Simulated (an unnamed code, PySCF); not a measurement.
A molecule has these computed properties:

```
Quantity                                                                                                                                                     Result
---------------------------------------------------------------------------------------------------------------------------------------------------  --------------
mean static polarisability (PBE/def2-TZVPD, PySCF; gas phase, geometry ωB97X-D3(BJ)/def2-TZVP)                                                           52.7 bohr³
highest occupied level (ωB97X/def2-TZVPD, PySCF; gas phase, geometry B3LYP-D3(BJ)/def2-TZVP)                                                              -11.48 eV
dipole moment (ωB97X/def2-TZVPD, PySCF; gas phase, geometry B3LYP-D3(BJ)/def2-TZVP)                                                                          0.00 D
orbital gap (r2SCAN/def2-TZVPD, PySCF; gas phase, geometry B3LYP-D3(BJ)/def2-TZVP)                                                                          5.93 eV
dipole moment (PBE/def2-TZVPD, PySCF; gas phase, geometry ωB97X-D3(BJ)/def2-TZVP)                                                                            0.00 D
highest occupied level (M06-2X/def2-TZVPD, PySCF; gas phase, geometry ωB97X-D3(BJ)/def2-TZVP)                                                             -10.37 eV
dipole moment (M06-2X/def2-TZVPD, PySCF; gas phase, geometry ωB97X-D3(BJ)/def2-TZVP)                                                                         0.00 D
mean static polarisability (r2SCAN/def2-TZVPD, PySCF; gas phase, geometry B3LYP-D3(BJ)/def2-TZVP)                                                        50.1 bohr³
atomisation energy De (CCSD(T)/CBS(def2-TZVPPD,def2-QZVPPD), the unnamed code; geometry B3LYP-D3(BJ)/def2-TZVP (unnamed code). Frozen core, no spin-orbit coupling)  191.3 kcal/mol
```

### Question
Which substance is it?
A) BeCl (SMILES [Be][Cl], multiplicity 2)
B) CHCl (SMILES [CH]Cl)
C) Cl2Mg (SMILES [Cl][Mg][Cl])
D) C2H6Mg cation (charge +1, SMILES of the neutral molecule [CH3][Mg][CH3], multiplicity 2)

### Answer
C, Cl2Mg (SMILES [Cl][Mg][Cl]). The others differ: C2H6Mg cation (charge +1, SMILES of the neutral molecule [CH3][Mg][CH3], multiplicity 2) has mean static polarisability 86.1 bohr³ (r2SCAN/def2-TZVPD, PySCF) and mean static polarisability 74.6 bohr³ (PBE/def2-TZVPD, PySCF; gas phase, geometry B3LYP-D3(BJ)/def2-TZVP); CHCl (SMILES [CH]Cl) has dipole moment 1.53 D (M06-2X/def2-TZVPD, PySCF; gas phase, geometry ωB97X-D3(BJ)/def2-TZVPD) and orbital gap 1.70 eV (r2SCAN/def2-TZVPD, PySCF; gas phase, geometry ωB97X-D3(BJ)/def2-TZVPD); BeCl (SMILES [Be][Cl], multiplicity 2) has dipole moment 0.84 D (PBE/def2-TZVPD, PySCF; gas phase, geometry PBE-D3(BJ)/def2-TZVPD) and mean static polarisability 41.9 bohr³ (PBE/def2-TZVPD, PySCF; gas phase, geometry PBE-D3(BJ)/def2-TZVPD).

The unnamed code is a program for electronic structure.
